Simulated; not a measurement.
A generated cell, not matched to a known phase here, of CuF: P6₃mc (No. 186), hP4, wurtzite type; a = b = 2.789 Å, c = 6.721 Å, α = β = 90.00°, γ = 120.00°; Cu 2b (0.333, 0.667, 0.046); F 2b (0.333, 0.667, 0.329). All values below come from r2SCAN (plane waves to 500 eV, PAW, scalar-relativistic). Element references, the lowest calculated here: Cu (Fm-3m), F (R-3m, a generated molecular cell); gases are represented by their molecular solids.

What formation energy of this P6₃mc form of CuF from the elements does r2SCAN give?

-1.06 eV/atom.

A lower structure of this composition may exist.

Static energies, no anion corrections, no zero-point energy. Values are rounded to 0.01 eV/atom. Not shown to be the ambient phase of their composition (a lower form may be missing, and a cell relaxed within its start's symmetry can be a saddle point): CuF (P6₃mc). The compounds carry no spin polarisation. The d or f electrons are treated with no Hubbard U.
